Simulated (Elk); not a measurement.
YIn (Pm-3m): loss function against momentum transfer

```xyz
2
Lattice="3.8100 0.0000 0.0000 0.0000 3.8100 0.0000 0.0000 0.0000 3.8100" Properties=species:S:1:pos:R:3 pbc="T T T"
Y     1.9050    1.9050    1.9050
In    0.0000    0.0000    0.0000
```

Level of theory, where no other is named: PBEsol, all-electron APW+lo in Elk 11.2.3 with local patches, scalar-relativistic. k mesh 6×6×6, line width of 0.109 eV, RKmax 7.5. Cell and positions are as listed in the database, not relaxed.

Random-phase approximation with local fields up to 1.8 bohr⁻¹ and an energy cutoff (emaxrf) of 36 eV, q along [110], window to 25 eV, curves smoothed by a further Gaussian of 0.3 eV.

Task: Where does the highest loss peak inside the window lie at each momentum transfer?

Result: 

```tsv
q (Å⁻¹)	peak (eV)	height
0.389	12.88	3.45
0.777	14.08	1.78
1.166	17.74	1.00
```

The highest peak can change from one feature to another as q grows.

Task: Tabulate −Im 1/ε(q, E).

Result: 

| E (eV) | q = 0.39 | q = 0.78 | q = 1.17 |
| --- | --- | --- | --- |
| 0.8 | 0.018 | 0.030 | 0.026 |
| 1.4 | 0.034 | 0.048 | 0.048 |
| 2.0 | 0.046 | 0.051 | 0.060 |
| 2.6 | 0.065 | 0.075 | 0.094 |
| 3.2 | 0.104 | 0.134 | 0.157 |
| 3.8 | 0.132 | 0.177 | 0.153 |
| 4.4 | 0.141 | 0.201 | 0.168 |
| 5.0 | 0.162 | 0.181 | 0.177 |
| 5.6 | 0.188 | 0.184 | 0.174 |
| 6.2 | 0.208 | 0.185 | 0.147 |
| 6.8 | 0.218 | 0.193 | 0.174 |
| 7.4 | 0.205 | 0.203 | 0.179 |
| 8.0 | 0.228 | 0.224 | 0.199 |
| 8.6 | 0.270 | 0.268 | 0.216 |
| 9.2 | 0.343 | 0.323 | 0.301 |
| 9.8 | 0.484 | 0.348 | 0.320 |
| 10.4 | 0.643 | 0.418 | 0.359 |
| 11.0 | 0.770 | 0.568 | 0.400 |
| 11.6 | 1.174 | 0.705 | 0.420 |
| 12.2 | 2.174 | 0.750 | 0.406 |
| 12.8 | 3.454 | 1.030 | 0.469 |
| 13.4 | 2.603 | 1.493 | 0.454 |
| 14.0 | 1.313 | 1.778 | 0.587 |
| 14.6 | 0.926 | 1.551 | 0.749 |
| 15.2 | 1.211 | 1.458 | 0.789 |
| 15.8 | 1.093 | 1.331 | 0.837 |
| 16.4 | 0.780 | 1.146 | 0.924 |
| 17.0 | 0.466 | 0.904 | 0.882 |
| 17.6 | 0.363 | 0.764 | 0.990 |
| 18.2 | 0.222 | 0.491 | 0.866 |
| 18.8 | 0.229 | 0.388 | 0.684 |
| 19.4 | 0.175 | 0.301 | 0.771 |
| 20.0 | 0.170 | 0.250 | 0.636 |
| 20.6 | 0.190 | 0.256 | 0.526 |
| 21.2 | 0.241 | 0.288 | 0.519 |
| 21.8 | 0.178 | 0.217 | 0.407 |
| 22.4 | 0.157 | 0.181 | 0.282 |
| 23.0 | 0.194 | 0.217 | 0.280 |
| 23.6 | 0.243 | 0.254 | 0.282 |
| 24.2 | 0.328 | 0.306 | 0.329 |
| 24.8 | 0.280 | 0.282 | 0.317 |

Keep in mind: coarse k mesh; filled d bands lie too high at this level, so their transitions start too early; this read-out of Elk was held against a second program or published values on a few crystals only; spectra summed at the mesh points alone; local fields cut at few waves; the k mesh is coarse, so small wiggles aren't features, and a higher peak can lie above the window.

Time and hardware: 3 timed runs behind this (inputs of 2 atoms) took 2.3 min of wall time each, on one thread of Arm Neoverse V1. Launch command: `OMP_NUM_THREADS=1 elk`. The hosts were shared, so the times are rough.
